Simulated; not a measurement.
Relaxed-ion elastic tensor of MgGa2O4 (spinel, space group No. 227) in GPa (Voigt order), DFT-PBE with PAW potentials; density 5.02 g/cm³, 10.77 Å³ per atom.

|  | 1 | 2 | 3 | 4 | 5 | 6 |
|---|---|---|---|---|---|---|
| 1 | 220 | 133 | 133 | 0.0 | 0.0 | 0.0 |
| 2 | 133 | 220 | 133 | 0.0 | 0.0 | 0.0 |
| 3 | 133 | 133 | 220 | 0.0 | 0.0 | 0.0 |
| 4 | 0.0 | 0.0 | 0.0 | 109 | 0.0 | 0.0 |
| 5 | 0.0 | 0.0 | 0.0 | 0.0 | 109 | 0.0 |
| 6 | 0.0 | 0.0 | 0.0 | 0.0 | 0.0 | 109 |

Task: Is the crystal mechanically stable?

Result: Yes: the smallest eigenvalue of C is 87.0 GPa.

Task: Work out the Voigt, Reuss and Hill averages.

Result: K_V = 162, K_R = 162, K_H = 162; G_V = 82.9, G_R = 68.1, G_H = 75.5 GPa.

Task: Give Young's modulus, Poisson's ratio, Pugh's ratio and the universal anisotropy index.

Result: E = 9KG/(3K + G) = 196 GPa; ν = 0.30; K/G = 2.15 (ductile by the Pugh limit of 1.75); A_U = 5G_V/G_R + K_V/K_R − 6 = 1.09.

Task: Estimate the sound speeds and the Debye temperature.

Result: v_l = √((K + 4G/3)/ρ) = 7240 m/s, v_t = √(G/ρ) = 3880 m/s, mean 4330 m/s; Θ = (h/k)(3n/4πV)^(1/3) v_m = 584 K.

Task: Give the Zener ratio and Young's modulus along [100], [110] and [111].

Result: A = 2C44/(C11 − C12) = 2.51; 1/E = S11 − 2(S11 − S12 − S44/2)Γ with Γ = 0, 1/4, 1/3 gives 120, 205, 268 GPa.

Task: Solve the Christoffel equation for the three sound speeds along [100], [110], [111].

Result: Eigenvalues of C_ijkl n_j n_l equal ρv². In km/s, slowest first: [100] 4.67, 4.67, 6.63; [110] 2.95, 4.67, 7.55; [111] 3.61, 3.61, 7.84.

Space group Fd-3m (spinel). Symmetry was held in the PBE relaxation.

Potentials: the later of the program's two PAW sets.
